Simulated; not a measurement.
Ga2Se3 in space group Cc (No. 9; Pearson symbol mS20), the unnamed program at the PBEsol level (PAW). The conduction-band minimum lies at Γ, with 1 equivalent valley. Second derivatives d²E/dk² of the lowest band at one valley (eV·Å²), along Cartesian directions:

| direction | d²E/dk² |
|---|---|
| [100] | 55.07 |
| [010] | 55.46 |
| [001] | 68.92 |
| [110] | 55.25 |
| [101] | 61.29 |
| [011] | 62.23 |

Question: Find the principal effective masses, the density-of-states mass and the conductivity mass.

Answer: Off-diagonal terms follow from H_xy = H[110] − (H_xx + H_yy)/2, and m*/mₑ = 7.620 eV·Å² over each eigenvalue: 0.11, 0.14, 0.14. One valley's DOS mass (m₁m₂m₃)^(1/3) = 0.13, conductivity mass 3/(Σ 1/mᵢ) = 0.13 mₑ.

Question: What effective density of states Nc follows at 300 K for parabolic valleys?

Answer: Nc = 2.509e19 × 1 × (0.13)^(3/2) ≈ 1.2e18 cm⁻³.

The first step of the workflow began from a Materials Project structure, measured or hypothetical; the Crystallography Open Database files this formula in space group No. 9, but the cells were not matched. Whether it is the stable phase at ambient conditions was not checked. The PBEsol relaxation kept the symmetry of its start; whether a distortion lowers the energy is not shown. Spin–orbit coupling is left out wherever it is not named.

Potentials: the later of the program's two PAW sets.

Edges and masses are those of Kohn–Sham bands, whose gap is no quasiparticle gap.
